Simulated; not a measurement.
**AcCd (CrB-type structure)**

The computed numbers are results of PBE, scalar-relativistic (no spin polarisation) in a plane-wave PAW code at 600 eV, Γ-centred 10×10×8 mesh, 0.05 eV Gaussian smearing; PAW files: the program's generated set soft_2.

```cif
data_structure
_symmetry_space_group_name_H-M 'Cmcm'
_symmetry_Int_Tables_number 63
_cell_length_a 4.0522
_cell_length_b 13.1962
_cell_length_c 5.1406
_cell_angle_alpha 90.000
_cell_angle_beta 90.000
_cell_angle_gamma 90.000
_cell_volume 274.88
loop_
_atom_site_label
_atom_site_type_symbol
_atom_site_symmetry_multiplicity
_atom_site_Wyckoff_symbol
_atom_site_fract_x
_atom_site_fract_y
_atom_site_fract_z
_atom_site_occupancy
Ac1 Ac 4 c 0.50000 0.65588 0.25000 1
Cd1 Cd 4 c 0.50000 0.93281 0.25000 1
```

The cell came from substitution into a structure type; no database entry of this phase was matched, which doesn't show that none exists.

Question: Which orbitals carry the states at the Fermi level, and how many states are there?

Answer: Within 0.1 eV of it: Ac 6d 82 %, Ac 5f 10 % (shares among the projected shells; no valence p shell of Ac is among them). The density of states at the Fermi level is about 4.1 states/eV per cell, averaged over 0.3 eV.

Density of states (tetrahedra, averaged over 0.3 eV; states/eV per cell of 4 atoms; energy in eV from the Fermi level; projections on Löwdin-orthogonalised atomic orbitals, summed over sites):

```csv
E,total,Ac 5f,Ac 6d,Cd 5s,Ac 7s,Ac 6p
-6.10,0.1,0.0,0.0,0.0,0.0,0.0
-5.80,0.3,0.0,0.0,0.1,0.1,0.0
-5.50,0.5,0.0,0.0,0.2,0.2,0.0
-5.20,0.8,0.0,0.0,0.4,0.3,0.0
-4.90,0.9,0.0,0.1,0.5,0.2,0.0
-4.60,1.0,0.0,0.2,0.5,0.2,0.0
-4.30,1.3,0.0,0.3,0.7,0.2,0.0
-4.00,1.6,0.1,0.5,0.8,0.2,0.0
-3.70,1.4,0.0,0.4,0.6,0.2,0.0
-3.40,1.6,0.1,0.6,0.7,0.2,0.0
-3.10,2.1,0.1,0.8,0.8,0.2,0.1
-2.80,1.1,0.1,0.5,0.4,0.1,0.0
-2.50,1.1,0.0,0.5,0.2,0.3,0.0
-2.20,0.5,0.0,0.2,0.1,0.2,0.0
-1.90,0.9,0.1,0.4,0.1,0.3,0.0
-1.60,2.0,0.1,1.0,0.2,0.6,0.0
-1.30,2.5,0.2,1.4,0.1,0.6,0.0
-1.00,3.5,0.2,2.3,0.1,0.6,0.0
-0.70,3.0,0.2,2.1,0.1,0.3,0.0
-0.40,3.7,0.3,2.7,0.1,0.2,0.0
-0.10,4.4,0.4,3.2,0.1,0.2,0.1
0.20,4.2,0.4,3.1,0.1,0.1,0.1
0.50,6.2,0.6,4.3,0.2,0.3,0.1
0.80,4.4,0.5,3.0,0.1,0.1,0.1
1.10,2.2,0.3,1.6,0.1,0.1,0.0
1.40,2.2,0.4,1.5,0.1,0.1,0.0
1.70,2.2,0.4,1.5,0.1,0.1,0.0
2.00,3.5,0.8,2.2,0.1,0.2,0.0
2.30,4.8,1.3,2.5,0.2,0.3,0.0
2.60,4.8,1.5,2.4,0.1,0.3,0.0
2.90,4.9,1.8,2.2,0.1,0.2,0.0
3.20,5.4,2.2,2.3,0.1,0.2,0.0
3.50,6.0,2.8,2.2,0.1,0.2,0.0
3.80,7.9,4.8,2.0,0.2,0.2,0.0
4.10,9.6,7.1,1.4,0.1,0.2,0.0
4.40,7.7,5.8,1.3,0.1,0.2,0.0
4.70,11.8,9.0,2.1,0.1,0.2,0.0
5.00,19.4,16.1,2.3,0.2,0.3,0.0
5.30,23.1,19.2,2.1,0.2,0.7,0.0
5.60,8.7,5.6,1.6,0.3,0.3,0.0
5.90,7.7,4.4,1.6,1.0,0.1,0.0
```

These numbers lack spin–orbit coupling.

The PBE single point behind this (4 atoms in its input) took 8.1 min of wall time on 2 threads (processor not recorded). The program was a development build.
